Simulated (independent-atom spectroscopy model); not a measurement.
## CaSnF₆: microprobe k-ratios

Material: CaSnF₆, density 3.186 g/cm³ (from a DFT-relaxed cell). Simulated microprobe data: single-scattering Monte Carlo (8000 tracks, Dirac elastic cross sections, Joy-Luo stopping), k-ratios against notional pure-element standards, absorption on the way out, no fluorescence or Coster-Kronig feeding. H to Be give no line. Absorption of lines under 1 keV comes from tables that are poor there, so their k-ratios are uncertain by tens of per cent; lines near an edge of the matrix are ill-defined too.

Beam 25 keV at normal incidence, take-off angle 40°.

| line | mass share (%) | k-ratio | k / mass fraction | escaping fraction | mean depth (nm) |
| --- | --- | --- | --- | --- | --- |
| Ca Kα | 14.7 | 0.147 | 1.00 | 0.86 | 1300 |
| Sn Lα | 43.5 | 0.405 | 0.93 | 0.83 | 1300 |
| F Kα | 41.8 | 0.0897 | 0.21 | 0.10 | 1400 |

Run: 1.1 s of CPU time on 1 thread of Intel(R) Xeon(R) Processor @ 2.60GHz (shared host), peak memory 0.87 GiB. The time includes the standards where they had not yet been cached.
